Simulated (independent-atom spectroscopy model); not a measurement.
Simulated for a thin foil from relativistic binary-encounter-Bethe cross sections with tabulated yields, Coster-Kronig feeding and branching; no absorption or detector response. Only a fixed set of main lines is modelled (Kα, Kβ; from Sc Lℓ, Lη, Lα, Lβ1-4,6,15, Lγ1-3; from Gd Mα and Mβ, which are rough), and Siegbahn partners within 80 eV are merged at their weighted mean. Lines under 0.5 % are left out. Conditions: 80 keV beam, spectrum up to 20 keV.

Question: Every element of the compound shows at least one peak. Which elements are present, and in what ratio?

```csv
energy (keV),relative intensity
0.392,22.7
1.792,3.9
1.876,1.4
2.042,100.0
2.124,41.2
2.171,0.63
2.196,6.5
2.219,1.2
2.304,0.51
2.503,0.95
2.905,1.7
3.112,0.52
3.286,46.1
3.487,18.0
3.559,4.6
3.714,5.1
3.922,2.0
4.160,0.89
15.691,12.5
15.775,24.0
17.662,6.0
17.969,0.85
```

In this model the signal per atom, relative to the largest, is 0.453 for the peak at 0.392, 1.00 for the peak at 2.042, 0.922 for the peak at 3.286.

Answer: Zr₂InN. Assignments: 0.392 N Kα1,2, 1.792 Zr Lℓ, 1.876 Zr Lη, 2.042 Zr Lα1,2, 2.124 Zr Lβ1, 2.171 Zr Lβ6, 2.196 Zr Lβ3,4, 2.219 Zr Lβ2,15, 2.304 Zr Lγ1, 2.503 Zr Lγ2,3, 2.905 In Lℓ, 3.112 In Lη, 3.286 In Lα1,2, 3.487 In Lβ1, 3.559 In Lβ3,4, 3.714 In Lβ2,15, 3.922 In Lγ1, 4.160 In Lγ2,3, 15.691 Zr Kα2, 15.775 Zr Kα1, 17.662 Zr Kβ1,3, 17.969 Zr Kβ2. Intensity over signal per atom gives N 22.7/0.453 ≈ 50, Zr 100.0/1.00 ≈ 100, In 46.1/0.922 ≈ 50, in the ratio 1 : 2 : 1.
